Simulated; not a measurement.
A run. Input:

Input:
```yaml
crystal:
  lattice:
    - [3.0650690843, 0.0, 0.0]
    - [-1.5325345421, 2.6544276914, 0.0]
    - [0.0, 0.0, 3.5227655939]
  atoms:
    - { symbol: Mg, position: [0.0, 0.0, 0.0] }
    - { symbol: B, position: [0.6666666667, 0.3333333333, 0.5] }
    - { symbol: B, position: [0.3333333333, 0.6666666667, 0.5] }
kpoints:
  mp_grid: { grid: [15, 15, 12] }
  band_path:
    path:
      - [[0.0, 0.0, 0.0], [0.5, 0.0, 0.0], [0.3333333333, 0.3333333333, 0.0], [0.0, 0.0, 0.0], [0.0, 0.0, 0.5], [0.5, 0.0, 0.5], [0.3333333333, 0.3333333333, 0.5], [0.0, 0.0, 0.5]]  # Γ-M-K-Γ-A-L-H-A
      - [[0.5, 0.0, 0.5], [0.5, 0.0, 0.0]]  # L-M
      - [[0.3333333333, 0.3333333333, 0.5], [0.3333333333, 0.3333333333, 0.0]]  # H-K
    npoints: 12
hamiltonian:
  xc: r2scan
  pseudopotentials: { kind: paw }
scf:
  n_extra_bands: 8
  convergence: { dr2_threshold: 0.0000000001 }
  occupations: { method: gaussian, width: 0.05 }
checkpoint: { write: metal.run }
output:
  forces: true
  stress: true
  eigenvalues: true
  cutoff_correction: 700 eV
  dos:
    e_range: [-15.0, 12.0]
    de: 0.05
    nscf_kmesh: { grid: [23, 23, 18] }
    projected: { site_lists: { cell: [B, Mg] } }
```

Output (shortened):

```
Pseudopotential: Mg, paw, valence charge 10
Pseudopotential: B, paw, valence charge 3
Functional definition: r2SCAN
Crystal: 3 atoms, lattice volume = 28.661 Å³
Basis set: ecut = 500 eV, 745 PW (Γ), exchange–correlation on 96×96×108 points (64 copies of the dense FFT grid, shifted against one another)
Bands: 16, of which v1, the nominal top of the filled ones, is band 8 counted from 1 (7 counted from 0)
Symmetry: 24 space group operations
Space group: P6/mmm (ITA 191), of the structure as read, at distance tolerance 3.1e-5 Å
k-points: 189 of 2700
SCF iter   1: F=—  HF=-2239.995876 eV  |F-HF|=—  |Δ(HF+E_count)|=         —  Δρ=7.21e-3  dr2=4.98e-3  dr2_τ=2.27e-1  ethr=1.77e-3  ⟨swp⟩=5.3  Hψ=15822  notcnv=0  defer=136
preconditioner: auto → none
SCF iter   2: F=—  HF=-2240.060428 eV  |F-HF|=—  |Δ(HF+E_count)|=   6.46e-2  Δρ=4.01e-3  dr2=2.67e-3  dr2_τ=5.19e-5  ethr=3.12e-5  ⟨swp⟩=2.0  Hψ=7120  notcnv=0  defer=440
SCF iter   3: F=—  HF=-2240.061276 eV  |F-HF|=—  |Δ(HF+E_count)|=   8.48e-4  Δρ=1.16e-3  dr2=2.70e-4  dr2_τ=9.91e-6  ethr=1.67e-5  ⟨swp⟩=2.4  Hψ=4100  notcnv=0  defer=440
SCF iter   4: F=—  HF=-2240.061293 eV  |F-HF|=—  |Δ(HF+E_count)|=   1.69e-5  Δρ=2.29e-4  dr2=1.17e-5  dr2_τ=1.02e-6  ethr=1.69e-6  ⟨swp⟩=2.2  Hψ=3175  notcnv=0  defer=440
SCF iter   5: F=—  HF=-2240.061297 eV  |F-HF|=—  |Δ(HF+E_count)|=   4.05e-6  Δρ=3.69e-5  dr2=2.00e-7  dr2_τ=1.57e-8  ethr=7.30e-8  ⟨swp⟩=2.3  Hψ=3203  notcnv=0  defer=440
SCF iter   6: F=—  HF=-2240.061297 eV  |F-HF|=—  |Δ(HF+E_count)|=   4.29e-7  Δρ=5.79e-6  dr2=1.79e-8  dr2_τ=1.81e-10  ethr=1.25e-9  ⟨swp⟩=2.4  Hψ=3651  notcnv=0  defer=440
SCF iter   7: F=—  HF=-2240.061297 eV  |F-HF|=—  |Δ(HF+E_count)|=   1.11e-8  Δρ=1.53e-6  dr2=7.32e-10  dr2_τ=6.86e-12  ethr=1.12e-10  ⟨swp⟩=2.0  Hψ=3322  notcnv=0  defer=440
SCF iter   8: F=-2240.061297 eV  HF=-2240.061297 eV  |F-HF|=1.36e-12  |Δ(HF+E_count)|=   1.70e-9  Δρ=3.23e-7  dr2=5.95e-11  dr2_τ=5.16e-13  ethr=1.00e-12  ⟨swp⟩=9.3  Hψ=13192  notcnv=0
SCF 1 converged in 8 iterations: F = -2240.061297 eV  dr2 = 5.95e-11
NSCF: frozen V_eff on 111 k-points
NSCF: frozen V_eff on 560 k-points
SCF converged after 8 iterations
Free energy (F): -2240.061297 eV
Harris-Foulkes:  -2240.061297 eV  (|F-HF|=1.36e-12)
Internal energy: -2240.060591 eV  (E = F + TS)
E sigma→0 (E₀):  -2240.060944 eV
Entropy (-TS):   -0.000706 eV (-0.235 meV/atom)
Estimated correction to a cutoff of 700 eV: -0.002230 eV
Fermi energy:    9.383873 eV
--- Per-component energies (eV) ---
  E_band       = -308.325338
  E_kinetic    = 173.811378
  E_local      = -1516.126759  (includes V_loc(G=0)·N_el)
  E_nonlocal   = 117.950997
  E_hartree    = 540.300432
  E_xc         = -90.896352
  E_vxc        = -123.105353  (∫ρ·V_xc dr)
  E_paw        = -455.839980  (= ΣΔE_a)
  E_vpaw       = -47.927467  (= ΣTr[D̂ρ^β])
  E_aug_tail   = -0.000005  (compensation charges beyond the density's cutoff)
  E_vtau       = 6.471049  (kinetic-family band-sum trace: ∫τ·v_τ [+ j·A + Jᵃ·Aᵃ] dr)
  E_ewald      = -1009.197210
  E_core_change = -0.063092  (= ΣΔE_core)
  E_smearing   = -0.000706  (= −TS)
  E_closure    = 0.000000  (closes the sum)
  Σ components = -2240.061297   (vs F -2240.061297, Δ=0.00e0)
  [band-id]    e_kinetic+e_local+e_nonlocal+2·e_hartree+e_vxc+e_vpaw+e_augmentation_tail+e_vtau = -308.325296   (vs E_band -308.325338, Δ=4.22e-5)
--- Forces (eV/Å), atoms counted from 1 ---
  atom   1  Mg     0.00000000     0.00000000     0.00000000
  atom   2  B      0.00000000     0.00000000     0.00000000
  atom   3  B      0.00000000     0.00000000     0.00000000
  max |Σ_I F_I| component: 9.25e-17 eV/Å
--- Stress (GPa, compression-positive) ---
       -0.018656       0.000000       0.000000
        0.000000      -0.018656       0.000000
        0.000000       0.000000      -0.003571
  P = ⅓ Tr σ = -0.0136 GPa (-0.136 kbar)
--- Band table (eV; the first three rows and the last of 189) ---
  k-point 0: bands = ["-68.8241", "-33.9248", "-33.9248", "-33.9059", "-3.9248", "6.1604", "9.8114", "9.8114", "11.2973", "16.1383", "16.1383", "18.0951", "20.3339", "23.4222", "26.6886", "26.6886"]
  k-point 1: bands = ["-68.8240", "-33.9247", "-33.9247", "-33.9064", "-3.8631", "5.6715", "9.8356", "9.8356", "11.9400", "16.1564", "16.1564", "18.0964", "20.3116", "23.4817", "26.0115", "26.0115"]
  k-point 2: bands = ["-68.8240", "-33.9246", "-33.9246", "-33.9077", "-3.6832", "4.6341", "9.9032", "9.9032", "13.4388", "16.2069", "16.2069", "18.0998", "20.2515", "23.6540", "24.8325", "24.8325"]
  k-point 188: bands = ["-68.8199", "-33.9534", "-33.9534", "-33.9050", "2.4571", "2.4571", "3.8934", "7.2914", "7.2914", "13.6284", "22.0944", "22.1950", "22.1950", "24.5883", "24.5883", "30.4451"]
```

Cost: very roughly 27 core-seconds on shared cores.

The r²SCAN relaxation kept the symmetry of its start.

Potentials: the later of the program's two PAW sets.

The program is a plane-wave DFT code.
